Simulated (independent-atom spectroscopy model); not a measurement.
**X-ray reflectivity of NbN / GaN**

Calculated: specular X-ray reflectivity by Parratt recursion with Névot-Croce roughness and Henke factors; no beam divergence or background; θ is the grazing angle of incidence, not 2θ. Photon energy 10000 eV; layers from the top.

| layer | density (g/cm³) | thickness (nm) | roughness of its top (nm) |
| --- | --- | --- | --- |
| NbN | 7.26 | 8.3 | 0.4 |
| GaN | 6.15 | substrate | 0.29 |

```csv
θ (°),log₁₀ R
0.1,-0.01
0.15,-0.02
0.2,-0.03
0.25,-0.05
0.3,-0.46
0.35,-0.85
0.4,-1.27
0.45,-1.74
0.5,-2.17
0.55,-2.38
0.6,-2.41
0.65,-2.44
0.7,-2.53
0.75,-2.70
0.8,-2.94
0.85,-3.23
0.9,-3.47
0.95,-3.54
1,-3.50
1.05,-3.47
1.1,-3.52
1.15,-3.64
1.2,-3.83
1.25,-4.08
1.3,-4.33
1.35,-4.42
1.4,-4.36
1.45,-4.29
1.5,-4.29
1.55,-4.37
1.6,-4.52
1.65,-4.76
1.7,-5.05
1.75,-5.23
1.8,-5.18
1.85,-5.06
1.9,-5.01
1.95,-5.04
2,-5.16
2.05,-5.37
2.1,-5.68
2.15,-5.99
2.2,-6.02
2.25,-5.85
2.3,-5.73
2.35,-5.71
2.4,-5.78
2.45,-5.96
2.5,-6.25
2.55,-6.67
```

The reflectivity stays below one half from 0.3° on. Away from its ends the grid shows 4 minima deeper than 0.02 in log₁₀ R, and log₁₀ R is -6.7 at 2.55°.
